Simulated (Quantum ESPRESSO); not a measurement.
```
CELL_PARAMETERS angstrom
      0.00000     2.76919     2.76919
      2.76919     0.00000     2.76919
      2.76919     2.76919     0.00000
ATOMIC_POSITIONS crystal
  Si 0.00000 0.00000 0.00000
  Ge 0.25000 0.25000 0.25000
```

Cell and atoms were relaxed with PBEsol from Materials Project entry mp-1219182, within its symmetry.

Task: What does PBE (pw.x of Quantum ESPRESSO, ONCV potentials, scalar-relativistic) give for the electronic structure near the Fermi level?

Result: The PBE gap is indirect, 0.56 eV, from Γ to 80 % of the way from Γ to X; the smallest direct gap is 1.67 eV. Spin-orbit splittings are left out.

The structure is a Materials Project entry; no match was found in the copy of COD used, and its stability was not checked.
